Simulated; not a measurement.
An input for a plane-wave PAW code:

```yaml
crystal:
  lattice:
    - [4.0932324525, 0.0, 0.0]
    - [-2.0466162263, 3.5448432875, 0.0]
    - [0.0, 0.0, 10.6914223965]
  atoms:
    - { symbol: Ac, position: [0.3333333333, 0.6666666667, 0.25] }
    - { symbol: Ac, position: [0.6666666667, 0.3333333333, 0.75] }
    - { symbol: O, position: [0.3333333333, 0.6666666667, 0.75] }
    - { symbol: O, position: [0.6666666667, 0.3333333333, 0.25] }
basis:
  ecutwfc: 600
  ecutrho_ratio: 5
kpoints:
  mp_grid: { grid: [6, 6, 2] }
hamiltonian:
  xc: pbesol
scf:
  occupations: { method: gaussian, width: 0.05 }
output:
  forces: true
  stress: true
  eigenvalues: true
relax:
  f_tol: 0.04
  max_steps: 40
  cell: { stress_tol: 0.4, fix: [volume] }
```

The start was a prototype's sites filled with these elements, not a measured cell.

Predict the main results.

Energy lowered by 12.4 meV/atom, pressure -2.6 GPa, gap on the mesh zero (metallic) (PBEsol, scalar-relativistic).

Output, machine lines left out:

```
Pseudopotentials: kind: paw
Pseudopotential: Ac, paw, valence charge 21, recommended cutoff 590 eV (normal), Ac.paw
Pseudopotential: O, paw, valence charge 6, recommended cutoff 420 eV (normal), O.paw
Crystal: 4 atoms, lattice volume = 155.131 Å³
Basis set: ecut = 600 eV, 5221 PW (Γ), exchange–correlation on 80×80×192 points (8 copies of the dense FFT grid, shifted against one another)
Bands: 33, of which v1, the nominal top of the filled ones, is band 27 counted from 1 (26 counted from 0)
Symmetry: 24 space group operations
Space group: P63/mmc (ITA 194), of the structure as read, at distance tolerance 5.4e-5 Å
k-points: 14 of 72
Initial density: superposition of atomic densities (neutral atoms: chi_scale 0, normalization atom)
Initial wavefunctions: pseudopotential atomic-orbital guess
Functional: x = pbesol(κ = 0.804, μ = 0.12346), c = pbesol(β = 0.046)
```

SCF trace (energy estimate counted from the last row; the run made several SCF loops, for ionic steps, more bands or searches for a lower state, numbered loop.iteration):
```
iteration   ΔE (eV)  density residual (eV)
      1.1    -6.640                 2.29e1
      1.2   -21.392                 1.46e2
      1.3    -0.794                 3.11e0
      1.4     0.192                2.35e-1
      1.5     0.008                2.57e-1
      1.6     0.048                9.43e-3
      1.7     0.049                1.85e-3
      1.8     0.050                7.79e-4
      1.9     0.050                8.84e-5
     1.10     0.050                2.13e-7
     1.11     0.050                1.97e-8
     1.12     0.050               3.07e-10
     1.13     0.050               1.37e-11
        …         …                      …
      4.1  -1.7e-04                1.43e-7
      4.2  -1.9e-05                4.14e-8
      4.3     0.000                1.71e-8
      4.4     0.000                1.04e-9
```

```
SCF converged after 4 iterations
Free energy (F): -32842.712085 eV
E sigma→0 (E₀):  -32842.711904 eV
Entropy (-TS):   -0.000362 eV (-0.091 meV/atom)
Fermi energy:    7.514668 eV
--- Forces (eV/Å), atoms counted from 1 ---
  atom   1  Ac     0.00000000     0.00000000     0.00000000
  atom   2  Ac     0.00000000     0.00000000     0.00000000
  atom   3  O      0.00000000     0.00000000     0.00000000
  atom   4  O      0.00000000     0.00000000     0.00000000
--- Stress (GPa, compression-positive) ---
       -2.605884       0.000000       0.000000
        0.000000      -2.605884       0.000000
        0.000000       0.000000      -2.580168
  P = ⅓ Tr σ = -2.5973 GPa (-25.973 kbar)
--- Relaxed structure (3 steps of the walk, 3 accepted, 1 SCFs on fresh bases) ---
  F+E_penalty+E_count = -32842.71208490 eV   max|allowed force component| = 4.441e-16 eV/Å   (the final SCF, on the basis selected at the relaxed cell)
  cell:  # Å, volume = 155.1311 Å³
    - [4.15724, 0.00000, 0.0]
    - [-2.07862, 3.60027, 0.0]
    - [0.0, 0.0, 10.36475]
  atoms:
    - { symbol: Ac, position: [0.33333, 0.66667, 0.25000] }
    - { symbol: Ac, position: [0.66667, 0.33333, 0.75] }
    - { symbol: O, position: [0.33333, 0.66667, 0.75] }
    - { symbol: O, position: [0.66667, 0.33333, 0.25000] }
```

No spin–orbit coupling, a notable omission for heavy elements. The k-mesh is coarse, so small energy differences aren't converged.

Wall time of the runs with 4 atoms in the input: PBEsol fixed-volume relaxation, 40 s; PBEsol single point, 50 s. They ran on 4 threads (processor not recorded). This isn't a like-for-like benchmark. The program was a development build.
